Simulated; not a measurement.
Generalised stacking fault of NbN (rock salt) on the {100} plane. The cell below holds the perfect crystal with the plane normal along z; tilting its third vector by the shift puts one fault into each cell, between planes 2.19 Å apart, at fixed cell height.

```xyz
6
Lattice="3.0971 0.0000 0.0000 0.0000 3.0971 0.0000 1.5486 1.5486 6.5700" Properties=species:S:1:pos:R:3 pbc="T T T"
N      1.2905     1.2905     5.4750
N      1.2905     1.2905     1.0950
N      2.8391     2.8391     3.2850
Nb     2.8391     2.8391     5.4750
Nb     2.8391     2.8391     1.0950
Nb     1.2905     1.2905     3.2850
```

In-plane vectors a = (3.097, 0.000) Å, b = (0.000, 3.097) Å, area 9.59 Å². The shift is s times the vector a (length 3.097 Å), so s = 1 restores the start. The shift is rigid: no atom relaxes. γ = [E(shift) − E(0)] / area.

Method: PBEsol (plane waves to 420 eV, PAW, scalar-relativistic). k mesh 13×13×13 (Γ-centred), Fermi-Dirac smearing 0.05 eV. E is the zero-smearing estimate. With partly filled bands, the k mesh leaves noise in γ, roughly 0.02 J/m² as judged from a few cases. Faults lie only 6.6 Å apart, and holding the cell height and the atoms raises γ above its relaxed value. NbN is run without spin polarisation. NbN was relaxed with its symmetry unable to fall. The PAW data are the program's earlier set. This is a high-temperature form of NbN. The zero of γ is zero shift. The last digit holds for this mesh only.

| s | γ (J/m²) |
|---|---|
| 0.000 | 0.00 |
| 0.083 | 0.08 |
| 0.167 | 0.32 |
| 0.250 | 0.87 |
| 0.333 | 1.70 |
| 0.417 | 2.44 |
| 0.500 | withheld |
| 0.583 | 2.44 |
| 0.667 | 1.70 |
| 0.750 | 0.87 |
| 0.833 | 0.32 |
| 0.917 | 0.08 |

**Question.** Fit a Fourier form (three harmonics of 1 − cos and sin) to the given rows and predict γ at s = 0.500.

**Answer.** Least squares on the 11 given rows: γ = (1.375)·[1 − cos(2πs)] + (-0.249)·[1 − cos(4πs)], in J/m²; root-mean-square residual 0.011 J/m². At 0.500 the fit gives 2.75 J/m²; the calculation gives 2.73 J/m², so the interpolation is off by 0.02 (+0.7 %). 

(The slope of γ gives the shear force per area between the displaced halves; near zero shift its curvature is an elastic stiffness.)
